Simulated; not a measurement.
A distorted cell of SnS (rock salt):

```yaml
crystal:
  lattice:
    - [0.00000, 2.80833, 2.88322]
    - [2.80833, 0.00000, 2.88322]
    - [2.80833, 2.80833, 0.00000]
  atoms:
    - { symbol: Sn, position: [0.50000, 0.50000, 0.50000] }
    - { symbol: S, position: [0.00000, 0.00000, 0.00000] }
```

Calculation: PBEsol (plane waves to 420 eV, PAW, scalar-relativistic). k mesh 14×14×14 (Γ-centred), Fermi-Dirac smearing 0.05 eV. E stands for the smeared free energy. Compression counts positive. As the smearing reaches across the gap at some points, the response to shear is sensitive to the k mesh, so small differences along c/a are uncertain. SnS was relaxed with its symmetry unable to fall. The relaxation of SnS began in P3_121 and ended in this group. This is one of several known forms of SnS; the measured ambient cells at hand have space group No. 62.

### Question
What is the stress tensor (GPa)?

### Answer
```
    4.1      0.0      0.0
    0.0      4.1      0.0
    0.0      0.0      0.1
```
The pressure, a third of the trace, is 2.8 GPa.

### Question
It is the relaxed cell deformed to V/V₀ = 0.960, (c/a)/(c/a)₀ = 1.027, c along z, fractional positions held. What is its energy relative to the relaxed cell?

### Answer
13 meV/atom.

(A scan under strain: stresses follow from slopes of the energy per volume, elastic moduli from its curvatures.)
